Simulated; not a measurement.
**Is this MnWCl₆ stable against decomposition?**

Theory: DFT PBE, scalar-relativistic, plane waves, PAW. All cells share a 420 eV cutoff and Γ-centred k meshes spaced at most about 0.3 Å⁻¹ (about 0.25 or finer for metals, 2π included). Spin is collinear in cells that carry moments; the others ran without spin or lost their moments.

Energies over the elements count from the elements' standard structures at the same level (Cl₂ as a molecule), with no fitted energy shifts.

All energies are static (0 K, no zero-point motion). No dispersion correction is applied, so the spacing and binding between layers, chains or molecules are poorly described (MnCl2 R-3m, WCl4 C2/m). These runs have no spin–orbit coupling, which can matter for W. No Hubbard U is applied to the 3d shell of Mn. Another magnetic order may lie lower.

The competitors are the elements and 6 reference phases of this chemical system (from databases or known types: MnCl2, MnW, WCl2, WCl4, WCl5, WCl6), relaxed at the same level; other known phases may be missing.

The candidate was reached from: ordered mixture on the cation sites of rhenium trioxide.

```yaml
crystal:
  lattice:
    - [0.00000, 4.87965, 4.87965]
    - [4.87965, 0.00000, 4.87965]
    - [4.87965, 4.87965, 0.00000]
  atoms:
    - { symbol: Mn, position: [0.00000, 0.00000, 0.00000] }
    - { symbol: W, position: [0.50000, 0.50000, 0.50000] }
    - { symbol: Cl, position: [0.74345, 0.25655, 0.25655] }
    - { symbol: Cl, position: [0.25655, 0.74345, 0.74345] }
    - { symbol: Cl, position: [0.25655, 0.74345, 0.25655] }
    - { symbol: Cl, position: [0.74345, 0.25655, 0.74345] }
    - { symbol: Cl, position: [0.25655, 0.25655, 0.74345] }
    - { symbol: Cl, position: [0.74345, 0.74345, 0.25655] }
```

Question: Where does it stand against these competitors?

Answer: Not stable. Its formation energy is -0.792 eV/atom. The lowest competing mixture at this composition is this:

| phase | space group | source | share of atoms | ΔE_f (eV/atom) |
| --- | --- | --- | --- | --- |
| MnCl2 | R-3m (No. 166) | COD | 0.3750 | -1.109 |
| WCl4 | C2/m (No. 12) | Materials Project | 0.6250 | -0.892 |

The mixture lies at -0.973 eV/atom, and the candidate lies 181 meV/atom above it. The candidate matches no cell in the subsets of the Crystallography Open Database and the Materials Project at hand. It is metastable at best. Whether it is a true minimum wasn't tested by phonons. It carries opposed, unequal moments (Mn +4.2, W -1.0 μB) on the magnetic atoms; signs in the order of the file + − 0 0 0 0 0 0.
